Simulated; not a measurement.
Input:

Input:
```yaml
crystal:
  lattice:
    - [4.8193017914, 0.0, 0.0]
    - [-2.4096508957, 4.1736377798, 0.0]
    - [0.0, 0.0, 7.4978772862]
  atoms:
    - { symbol: Nb, position: [0.6666666667, 0.3333333333, 0.9393354458] }
    - { symbol: Nb, position: [0.3333333333, 0.6666666667, 0.0606645542] }
    - { symbol: Nb, position: [0.3333333333, 0.6666666667, 0.4393354458] }
    - { symbol: Nb, position: [0.6666666667, 0.3333333333, 0.5606645542] }
    - { symbol: Co, position: [0.169648465, 0.830351535, 0.75] }
    - { symbol: Co, position: [0.830351535, 0.169648465, 0.25] }
    - { symbol: Co, position: [0.33929693, 0.169648465, 0.25] }
    - { symbol: Co, position: [0.66070307, 0.830351535, 0.75] }
    - { symbol: Co, position: [0.169648465, 0.33929693, 0.75] }
    - { symbol: Co, position: [0.830351535, 0.66070307, 0.25] }
    - { symbol: Si, position: [0.0, 0.0, 0.5] }
    - { symbol: Si, position: [0.0, 0.0, 0.0] }
kpoints:
  mp_grid: { grid: [10, 10, 6] }
hamiltonian:
  xc: r2scan
  pseudopotentials: { kind: paw }
scf:
  occupations: { method: gaussian, width: 0.05 }
relax:
  f_tol: 0.01
  max_steps: 60
  cell: { stress_tol: 0.015 }
output: { eigenvalues: true }
```

Output (shortened):

```
Pseudopotential: Nb, paw, valence charge 13
Pseudopotential: Co, paw, valence charge 17
Pseudopotential: Si, paw, valence charge 4
Functional definition: r2SCAN
Crystal: 12 atoms, lattice volume = 150.812 Å³
Basis set: ecut = 500 eV, 3825 PW (Γ), exchange–correlation on 144×144×240 points (64 copies of the dense FFT grid, shifted against one another)
Bands: 98, of which v1, the nominal top of the filled ones, is band 81 counted from 1 (80 counted from 0)
Symmetry: 24 space group operations
Space group: P63/mmc (ITA 194), of the structure as read, at distance tolerance 5.3e-5 Å
k-points: 56 of 600
SCF iter   1: F=—  HF=-50326.163365 eV  |F-HF|=—  |Δ(HF+E_count)|=         —  Δρ=3.66e-2  dr2=2.32e0  dr2_τ=3.18e-1  ethr=1.77e-3  ⟨swp⟩=5.8  Hψ=19457  notcnv=0  defer=43
preconditioner: auto → Kerker (q_TF=auto, 2.761 Å⁻¹)
SCF iter   2: F=—  HF=-50326.565614 eV  |F-HF|=—  |Δ(HF+E_count)|=   4.02e-1  Δρ=6.15e-2  dr2=4.66e0  dr2_τ=1.52e-1  ethr=1.43e-3  ⟨swp⟩=2.2  Hψ=8376  notcnv=0  defer=497
SCF iter   3: F=—  HF=-50326.281048 eV  |F-HF|=—  |Δ(HF+E_count)|=   2.85e-1  Δρ=1.81e-2  dr2=3.25e-1  dr2_τ=4.69e-2  ethr=1.43e-3  ⟨swp⟩=2.0  Hψ=6700  notcnv=0  defer=497
SCF iter   4: F=—  HF=-50326.250027 eV  |F-HF|=—  |Δ(HF+E_count)|=   3.10e-2  Δρ=5.44e-3  dr2=4.25e-2  dr2_τ=1.16e-3  ethr=2.01e-4  ⟨swp⟩=2.0  Hψ=7215  notcnv=0  defer=497
SCF iter   5: F=—  HF=-50326.249892 eV  |F-HF|=—  |Δ(HF+E_count)|=   1.35e-4  Δρ=1.70e-3  dr2=3.29e-3  dr2_τ=1.35e-4  ethr=2.62e-5  ⟨swp⟩=2.0  Hψ=6516  notcnv=0  defer=493
SCF iter   6: F=—  HF=-50326.249698 eV  |F-HF|=—  |Δ(HF+E_count)|=   1.94e-4  Δρ=7.39e-4  dr2=7.36e-4  dr2_τ=1.62e-5  ethr=2.03e-6  ⟨swp⟩=2.0  Hψ=7119  notcnv=0  defer=493
SCF iter   7: F=—  HF=-50326.249754 eV  |F-HF|=—  |Δ(HF+E_count)|=   5.52e-5  Δρ=7.25e-4  dr2=7.24e-4  dr2_τ=1.92e-5  ethr=4.54e-7  ⟨swp⟩=1.0  Hψ=5160  notcnv=0  defer=493
SCF iter   8: F=—  HF=-50326.249734 eV  |F-HF|=—  |Δ(HF+E_count)|=   1.99e-5  Δρ=9.54e-5  dr2=8.69e-6  dr2_τ=1.01e-7  ethr=4.47e-7  ⟨swp⟩=1.9  Hψ=5749  notcnv=0  defer=493
SCF iter  10: F=-50326.249903 eV  HF=-50326.249903 eV  |F-HF|=6.91e-8  |Δ(HF+E_count)|=   4.74e-8  Δρ=9.48e-6  dr2=9.53e-8  dr2_τ=3.82e-9  ethr=6.17e-11  ⟨swp⟩=8.2  Hψ=25925  notcnv=0
SCF 1 converged in 10 iterations: F = -50326.249903 eV  dr2 = 9.53e-8
relax step   1: F+E_penalty+E_count = -50326.24990334 eV  Δ(F+E_penalty+E_count) = +0.000e0 eV  max|allowed force component| = 1.110e-2 eV/Å  Δτ_max = 0.0000 Å  P = -0.071 GPa  Ω = 150.812 Å³  (10 SCF iters, dr2 threshold 1.00e-7 eV, accepted)
Crystal: 12 atoms, lattice volume = 150.766 Å³
iter 1 solved again at ethr=1.64e-8 eV; its pass at ethr=3.10e-3 eV (dr2=2.66e-5 eV) is discarded
SCF iter   1: F=—  HF=-50326.249910 eV  |F-HF|=—  |Δ(HF+E_count)|=         —  Δρ=1.38e-4  dr2=2.83e-5  dr2_τ=1.51e-4  ethr=1.64e-8  ⟨swp⟩=2.0  Hψ=20201  notcnv=0
preconditioner: auto → Kerker (q_TF=auto, 2.761 Å⁻¹)
SCF iter   2: F=—  HF=-50326.249990 eV  |F-HF|=—  |Δ(HF+E_count)|=   7.96e-5  Δρ=2.09e-4  dr2=5.89e-5  dr2_τ=8.15e-7  ethr=1.64e-8  ⟨swp⟩=2.0  Hψ=10038  notcnv=0
SCF iter   3: F=—  HF=-50326.249987 eV  |F-HF|=—  |Δ(HF+E_count)|=   3.27e-6  Δρ=6.37e-5  dr2=6.60e-6  dr2_τ=3.43e-7  ethr=1.64e-8  ⟨swp⟩=2.0  Hψ=7274  notcnv=0
SCF iter   4: F=—  HF=-50326.249986 eV  |F-HF|=—  |Δ(HF+E_count)|=   3.42e-7  Δρ=2.20e-5  dr2=1.17e-6  dr2_τ=3.92e-8  ethr=4.08e-9  ⟨swp⟩=1.8  Hψ=5543  notcnv=0
SCF iter   5: F=—  HF=-50326.249986 eV  |F-HF|=—  |Δ(HF+E_count)|=   1.66e-7  Δρ=8.01e-6  dr2=9.17e-8  dr2_τ=4.09e-9  ethr=7.22e-10  ⟨swp⟩=2.0  Hψ=7760  notcnv=0
SCF iter   6: F=-50326.249986 eV  HF=-50326.249986 eV  |F-HF|=1.78e-8  |Δ(HF+E_count)|=   3.68e-9  Δρ=4.91e-6  dr2=2.42e-8  dr2_τ=5.63e-10  ethr=2.54e-11  ⟨swp⟩=4.0  Hψ=17641  notcnv=0
SCF 2 converged in 6 iterations: F = -50326.249986 eV  dr2 = 2.42e-8
relax step   2: F+E_penalty+E_count = -50326.24998607 eV  Δ(F+E_penalty+E_count) = -8.273e-5 eV  max|allowed force component| = 6.434e-3 eV/Å  Δτ_max = 0.0002 Å  P = +0.007 GPa  Ω = 150.766 Å³  energy of the carried Pulay correction = +2.894e-5 eV  (6 SCF …
Crystal: 12 atoms, lattice volume = 150.770 Å³
iter 1 solved again at ethr=3.99e-9 eV; its pass at ethr=3.10e-3 eV (dr2=6.46e-6 eV) is discarded
SCF iter   1: F=—  HF=-50326.249957 eV  |F-HF|=—  |Δ(HF+E_count)|=         —  Δρ=5.39e-5  dr2=5.95e-6  dr2_τ=7.10e-5  ethr=3.99e-9  ⟨swp⟩=2.1  Hψ=20142  notcnv=0
preconditioner: auto → Kerker (q_TF=auto, 2.761 Å⁻¹)
SCF iter   2: F=—  HF=-50326.249989 eV  |F-HF|=—  |Δ(HF+E_count)|=   3.20e-5  Δρ=6.06e-5  dr2=5.02e-6  dr2_τ=2.01e-7  ethr=3.67e-9  ⟨swp⟩=2.0  Hψ=10038  notcnv=0
SCF iter   3: F=—  HF=-50326.249989 eV  |F-HF|=—  |Δ(HF+E_count)|=   6.24e-8  Δρ=5.86e-5  dr2=4.58e-6  dr2_τ=1.05e-7  ethr=3.10e-9  ⟨swp⟩=2.0  Hψ=7268  notcnv=0
SCF iter   4: F=—  HF=-50326.249988 eV  |F-HF|=—  |Δ(HF+E_count)|=   2.53e-7  Δρ=1.05e-5  dr2=2.01e-7  dr2_τ=3.04e-8  ethr=2.83e-9  ⟨swp⟩=1.3  Hψ=5511  notcnv=0
SCF iter   5: F=—  HF=-50326.249988 eV  |F-HF|=—  |Δ(HF+E_count)|=   8.59e-9  Δρ=4.89e-6  dr2=1.93e-8  dr2_τ=1.78e-9  ethr=1.24e-10  ⟨swp⟩=2.0  Hψ=7758  notcnv=0
SCF iter   6: F=—  HF=-50326.249988 eV  |F-HF|=—  |Δ(HF+E_count)|=   6.11e-9  Δρ=1.98e-6  dr2=3.96e-9  dr2_τ=2.48e-10  ethr=1.19e-11  ⟨swp⟩=2.0  Hψ=8288  notcnv=0
SCF iter   7: F=-50326.249988 eV  HF=-50326.249988 eV  |F-HF|=1.60e-10  |Δ(HF+E_count)|=  2.91e-11  Δρ=4.50e-7  dr2=3.06e-10  dr2_τ=8.71e-12  ethr=1.00e-12  ⟨swp⟩=4.0  Hψ=18373  notcnv=0
SCF 3 converged in 7 iterations: F = -50326.249988 eV  dr2 = 3.06e-10
relax step   3: F+E_penalty+E_count = -50326.24998840 eV  Δ(F+E_penalty+E_count) = -2.329e-6 eV  max|allowed force component| = 1.599e-3 eV/Å  Δτ_max = 0.0003 Å  P = -0.003 GPa  Ω = 150.770 Å³  energy of the carried Pulay correction = +2.591e-5 eV  (7 SCF …
Crystal: 12 atoms, lattice volume = 150.770 Å³
iter 1 solved again at ethr=2.70e-7 eV; its pass at ethr=3.10e-3 eV (dr2=4.37e-4 eV) is discarded
SCF iter   1: F=—  HF=-50326.249755 eV  |F-HF|=—  |Δ(HF+E_count)|=         —  Δρ=2.44e-6  dr2=2.56e-9  dr2_τ=5.51e-9  ethr=2.70e-7  ⟨swp⟩=3.6  Hψ=33969  notcnv=0
preconditioner: auto → Kerker (q_TF=auto, 2.761 Å⁻¹)
SCF iter   2: F=—  HF=-50326.249955 eV  |F-HF|=—  |Δ(HF+E_count)|=   2.01e-4  Δρ=6.14e-6  dr2=4.08e-8  dr2_τ=5.95e-10  ethr=1.58e-12  ⟨swp⟩=4.0  Hψ=15966  notcnv=0
SCF iter   3: F=—  HF=-50326.249955 eV  |F-HF|=—  |Δ(HF+E_count)|=   2.43e-9  Δρ=1.20e-6  dr2=8.38e-10  dr2_τ=3.19e-10  ethr=1.58e-12  ⟨swp⟩=2.0  Hψ=9960  notcnv=0
SCF iter   4: F=—  HF=-50326.249955 eV  |F-HF|=—  |Δ(HF+E_count)|=  1.53e-10  Δρ=9.04e-7  dr2=6.84e-10  dr2_τ=7.52e-11  ethr=1.00e-12  ⟨swp⟩=1.0  Hψ=5492  notcnv=0
SCF iter   5: F=—  HF=-50326.249955 eV  |F-HF|=—  |Δ(HF+E_count)|=  3.64e-11  Δρ=3.31e-7  dr2=1.71e-10  dr2_τ=3.96e-12  ethr=1.00e-12  ⟨swp⟩=1.1  Hψ=5491  notcnv=0
SCF iter   6: F=—  HF=-50326.249955 eV  |F-HF|=—  |Δ(HF+E_count)|=  1.46e-11  Δρ=7.08e-8  dr2=1.36e-11  dr2_τ=1.23e-12  ethr=1.00e-12  ⟨swp⟩=1.0  Hψ=5488  notcnv=0
SCF iter   7: F=-50326.249955 eV  HF=-50326.249955 eV  |F-HF|=2.18e-11  |Δ(HF+E_count)|=  7.28e-12  Δρ=8.79e-8  dr2=6.55e-12  dr2_τ=8.47e-14  ethr=1.00e-12  ⟨swp⟩=5.0  Hψ=21192  notcnv=0
SCF 4 converged in 7 iterations: F = -50326.249955 eV  dr2 = 6.55e-12
relax step   4: F+E_penalty+E_count = -50326.24995538 eV  Δ(F+E_penalty+E_count) = +3.302e-5 eV  max|allowed force component| = 1.600e-3 eV/Å  Δτ_max = 0.0000 Å  P = -0.003 GPa  Ω = 150.770 Å³  stress off target by 1.30e-2 GPa  SCF on the basis re-selected at …
basis re-selected at this cell: Δ(F+E_penalty+E_count) = +3.302e-5 eV, ΔP =  0.000 GPa vs the last step
the relaxation is at rest under the 24 symmetry operations that the run kept from its start: a minimum is not shown …
SCF converged after 7 iterations
Free energy (F): -50326.249955 eV
Harris-Foulkes:  -50326.249955 eV  (|F-HF|=2.18e-11)
Internal energy: -50326.234599 eV  (E = F + TS)
E sigma→0 (E₀):  -50326.242277 eV
Entropy (-TS):   -0.015357 eV (-1.280 meV/atom)
Fermi energy:    18.848406 eV
--- Per-component energies (eV) ---
  E_band       = -1761.739355
  E_kinetic    = 4416.603870
  E_local      = -22813.438777  (includes V_loc(G=0)·N_el)
  E_nonlocal   = 3244.199442
  E_hartree    = 9581.997041
  E_xc         = -1743.028652
  E_vxc        = -2449.592898  (∫ρ·V_xc dr)
  E_paw        = -22536.386992  (= ΣΔE_a)
  E_vpaw       = -3476.805354  (= ΣTr[D̂ρ^β])
  E_aug_tail   = 0.000231  (compensation charges beyond the density's cutoff)
  E_vtau       = 153.299594  (kinetic-family band-sum trace: ∫τ·v_τ [+ j·A + Jᵃ·Aᵃ] dr)
  E_ewald      = -20473.486936
  E_core_change = -2.693826  (= ΣΔE_core)
  E_smearing   = -0.015357  (= −TS)
  E_closure    = 0.000000  (closes the sum)
  Σ components = -50326.249955   (vs F -50326.249955, Δ=0.00e0)
  [band-id]    e_kinetic+e_local+e_nonlocal+2·e_hartree+e_vxc+e_vpaw+e_augmentation_tail+e_vtau = -1761.739810   (vs E_band -1761.739355, Δ=-4.55e-4)
--- Forces (eV/Å), atoms counted from 1 ---
  atom   1  Nb     0.00000000     0.00000000     0.00110082
  atom   2  Nb     0.00000000     0.00000000    -0.00110082
  atom   3  Nb     0.00000000     0.00000000     0.00110082
  atom   4  Nb     0.00000000     0.00000000    -0.00110082
  atom   5  Co    -0.00138568     0.00080002     0.00000000
  atom   6  Co     0.00138568    -0.00080002     0.00000000
  atom   7  Co    -0.00138568    -0.00080002     0.00000000
  atom   8  Co     0.00138568     0.00080002     0.00000000
  atom   9  Co     0.00000000    -0.00160005     0.00000000
  atom  10  Co     0.00000000     0.00160005     0.00000000
  atom  11  Si     0.00000000     0.00000000     0.00000000
  atom  12  Si     0.00000000     0.00000000     0.00000000
  max |Σ_I F_I| component: 2.36e-17 eV/Å
--- Stress (GPa, compression-positive) ---
        0.001515       0.000000       0.000000
        0.000000       0.001515       0.000000
        0.000000       0.000000      -0.013032
  P = ⅓ Tr σ = -0.0033 GPa (-0.033 kbar)
--- Band table (eV; the first three rows and the last of 56) ---
  k-point 0: bands = ["-79.5908", "-79.5907", "-79.5482", "-79.5482", "-79.5482", "-79.5482", "-41.6821", "-41.6819", "-41.4907", "-41.4907", "-41.4906", "-41.4906", "-41.3483", "-41.3437", "-41.3167", "-41.3167", "-41.3166", "-41.3166", "-41.3025", …
  k-point 1: bands = ["-79.5908", "-79.5908", "-79.5482", "-79.5482", "-79.5482", "-79.5482", "-41.6821", "-41.6819", "-41.4907", "-41.4907", "-41.4906", "-41.4906", "-41.3480", "-41.3441", "-41.3167", "-41.3167", "-41.3166", "-41.3166", "-41.3025", …
  k-point 2: bands = ["-79.5908", "-79.5908", "-79.5482", "-79.5482", "-79.5482", "-79.5482", "-41.6821", "-41.6819", "-41.4907", "-41.4907", "-41.4906", "-41.4906", "-41.3472", "-41.3449", "-41.3167", "-41.3167", "-41.3166", "-41.3166", "-41.3024", …
  k-point 55: bands = ["-79.5746", "-79.5746", "-79.5645", "-79.5645", "-79.5482", "-79.5482", "-41.5707", "-41.5707", "-41.5202", "-41.5202", "-41.4274", "-41.4274", "-41.3867", "-41.3867", "-41.3540", "-41.3540", "-41.3398", "-41.3398", "-41.3284", …
--- Relaxed structure (3 steps of the walk, 3 accepted, 1 SCFs on fresh bases) ---
  F+E_penalty+E_count = -50326.24995538 eV   max|allowed force component| = 1.600e-3 eV/Å   (the final SCF, on the basis selected at the relaxed cell)
  cell:  # Å, volume = 150.7704 Å³
    - [4.817795318882869, 0.0, 0.0]
    - [-2.4088976594414344, 4.172333136386315, 0.0]
    - [0.0, 0.0, 7.500477310107935]
  atoms:
    - { symbol: Nb, position: [0.6666666666666667, 0.33333333333333326, 0.9392875595953839] }
    - { symbol: Nb, position: [0.33333333333333326, 0.6666666666666666, 0.060712440404616055] }
    - { symbol: Nb, position: [0.33333333333333326, 0.6666666666666666, 0.43928755959538396] }
    - { symbol: Nb, position: [0.6666666666666667, 0.33333333333333326, 0.5607124404046161] }
    - { symbol: Co, position: [0.16960239659153004, 0.8303976034084696, 0.7499999999999999] }
    - { symbol: Co, position: [0.8303976034084698, 0.16960239659153017, 0.24999999999999997] }
    - { symbol: Co, position: [0.3392047931830604, 0.16960239659153017, 0.24999999999999997] }
    - { symbol: Co, position: [0.6607952068169394, 0.8303976034084696, 0.7499999999999999] }
    - { symbol: Co, position: [0.16960239659153017, 0.33920479318306035, 0.7499999999999999] }
    - { symbol: Co, position: [0.8303976034084699, 0.6607952068169395, 0.24999999999999997] }
    - { symbol: Si, position: [0.0, 0.0, 0.49999999999999994] }
    - { symbol: Si, position: [0.0, 0.0, 0.0] }
```

Cost: around 6 core-minutes (rough) on shared cores.

Space group P6_3/mmc. The workflow started from a Materials Project entry (that database holds measured and hypothetical structures alike); the Crystallography Open Database copy checked does not list it. Whether it is the stable phase at ambient conditions was not checked. The cell was relaxed with r²SCAN under the symmetry of its start; its stability against distortions is not shown here. No spin polarisation was allowed. Scalar-relativistic: spin–orbit coupling is off unless named, which matters more the heavier the elements.

Potentials: the later of the program's two PAW sets.

The program is a plane-wave DFT code.
